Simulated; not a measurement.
**Ni: forces and stress**

System: Ni in a typed cell, space group Fm-3m, 1 atom, 10.25 Å³ an atom.

```
CELL_PARAMETERS angstrom
0.00000 1.72407 1.72407
1.72407 0.00000 1.72407
1.72407 1.72407 0.00000
ATOMIC_POSITIONS crystal
Ni 0.00000 0.00000 0.00000
```

Method: r2SCAN, scalar-relativistic, point nuclei, basis target 0.25 meV an atom; all-electron full-potential LAPW. Sampling: 12×12×12 Γ-centred k-points, Fermi–Dirac smearing of 0.1 eV. Collinear spin, started from 1 μB on the atoms as listed. The k mesh is on the coarse side. The magnetic state is the lowest met from this start; another order may lie lower. Atoms are numbered as listed.

What stress does this run give? Where do the moments end?


All forces vanish by symmetry or stay under 0.004 eV/Å.

Stress tensor (GPa, compression positive), pressure 6.31 GPa:
```
6.31 0.00 0.00
0.00 6.31 0.00
0.00 0.00 6.31
```

Absolute spin moment 0.90 μB a cell, net 0.73; in the spheres Ni1 0.77.

The r2SCAN single point behind this took 53 s (wall time) on one thread (processor not recorded). Launch command: `dft run in.yaml --backend cpu --pin off --plain --threads 1 --events-out e.ndjson --runs-dir o`. The host was shared with other jobs. The program was a development build.
